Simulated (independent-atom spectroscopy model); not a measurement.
**Angle-resolved photoemission from 6.2 nm B₄C on Si**

Calculated: angle-resolved photoelectron peak ratio of a uniform film on a substrate, with effective attenuation lengths from TPP-2M inelastic mean free paths (nominal band gaps) corrected for elastic scattering by the single-scattering albedo, Dirac-Hartree-Slater cross sections, magic-angle geometry in the dipole approximation. Angles are from the surface normal. Film B₄C (2.47 g/cm³) on Si (2.33 g/cm³), photon energy 1253.6 eV, peaks B 1s (film) and Si 2s (substrate).

Attenuation lengths: 2.48 nm for the film peak in the film, 2.56 nm for the substrate peak in the film and 2.33 nm in the substrate.

The ratio is R = R∞·[1 − exp(−d/(L_f cos θ))]/exp(−d/(L_s cos θ)), with L_f and L_s the first two lengths and R∞ = 1.304 the ratio of the bulk signals, which holds the third.

| emission angle (°) | film/substrate ratio |
| --- | --- |
| 0 | 13.5 |
| 10 | 14.1 |
| 20 | 16.0 |
| 30 | 20.2 |
| 40 | 29.7 |
| 45 | 39.0 |
| 50 | 55.5 |
| 55 | 88.2 |
